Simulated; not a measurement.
Bi₂S₃: gradients before and after relaxing the atoms

Start: an entry of the Crystallography Open Database (COD; perhaps a calculated or model structure).

```
CELL_PARAMETERS angstrom
11.30500 0.00000 0.00000
0.00000 3.98100 0.00000
0.00000 0.00000 11.14700
ATOMIC_POSITIONS crystal
Bi 0.51650 0.25000 0.17480
Bi 0.98350 0.75000 0.67480
Bi 0.01650 0.25000 0.32520
Bi 0.48350 0.75000 0.82520
Bi 0.65960 0.75000 0.46550
Bi 0.84040 0.25000 0.96550
Bi 0.15960 0.75000 0.03450
Bi 0.34040 0.25000 0.53450
S 0.62300 0.75000 0.05750
S 0.87700 0.25000 0.55750
S 0.12300 0.75000 0.44250
S 0.37700 0.25000 0.94250
S 0.71530 0.25000 0.30630
S 0.78470 0.75000 0.80630
S 0.21530 0.25000 0.19370
S 0.28470 0.75000 0.69370
S 0.45080 0.75000 0.37300
S 0.04920 0.25000 0.87300
S 0.95080 0.75000 0.12700
S 0.54920 0.25000 0.62700
```

Atom numbers follow the list; atoms alike are taken as one site, whose name carries the number of the first.

Computed with an electronic-structure code: DFT, PBE, plane waves and PAW, scalar-relativistic, 420 eV cutoff, Γ-centred 3×7×3 k-points, Fermi–Dirac smearing 0.02 eV.

The largest force at the start is 0.34 eV/Å. Relaxing the ions at fixed cell moves them by 0.047 Å at most (atom 6, Bi) and 0.034 Å rms.

```
site  atom  moved (Å)   first shell before    first shell after  V_zz before (10²¹ V/m²)  η before
 Bi1     1      0.046   7 S at 2.67–3.41 Å   7 S at 2.70–3.35 Å                   -10.74      0.85
 Bi5     5      0.047   7 S at 2.58–3.32 Å   7 S at 2.63–3.29 Å                    -25.8      0.04
  S9     9      0.018  5 Bi at 2.67–3.32 Å  5 Bi at 2.70–3.29 Å                    -9.42      0.24
 S13    13      0.015  3 Bi at 2.68–2.74 Å  3 Bi at 2.73–2.75 Å                    -2.75      0.41
 S17    17      0.027  5 Bi at 2.58–3.07 Å  5 Bi at 2.63–3.03 Å                     4.78      0.82
```

**Question.** What are V_zz and η after the relaxation?

**Answer.** 

```json
{"site": "Bi1", "atom": "1", "V_zz after": "-7.07", "η after": "1.00", "change of V_zz": "+3.67"}
{"site": "Bi5", "atom": "5", "V_zz after": "-18.42", "η after": "0.09", "change of V_zz": "+7.36"}
{"site": "S9", "atom": "9", "V_zz after": "-8.67", "η after": "0.13", "change of V_zz": "+0.75"}
{"site": "S13", "atom": "13", "V_zz after": "-2.53", "η after": "0.30", "change of V_zz": "+0.22"}
{"site": "S17", "atom": "17", "V_zz after": "3.96", "η after": "1.00", "change of V_zz": "-0.82"}
```

The largest change of V_zz is on Bi5, from -25.8 to -18.42. In per cent, |V_zz| changes by -34 to -29 on Bi, -17 to -8 on S (all sites that start above 0.5). Where |V_zz| stays above 0.1, η moves most on S17, from 0.82 to 1.00.

Spin–orbit coupling is left out, which by the program's warning shifts gradients at and beside heavy atoms such as Bi by some per cent, and by up to a factor of two.

Of two timed runs behind this (inputs of 20 atoms), the shorter took 48 s of wall time and the longer 2.8 min, on 2 threads of Arm Neoverse V2. Launch command: `dft run input.yaml --threads 2 --pin off --max-ram 5120MiB --backend cpu --events-out ev --progress --plain --runs-dir out`. The hosts were shared, so the times are rough. The program was a development build.
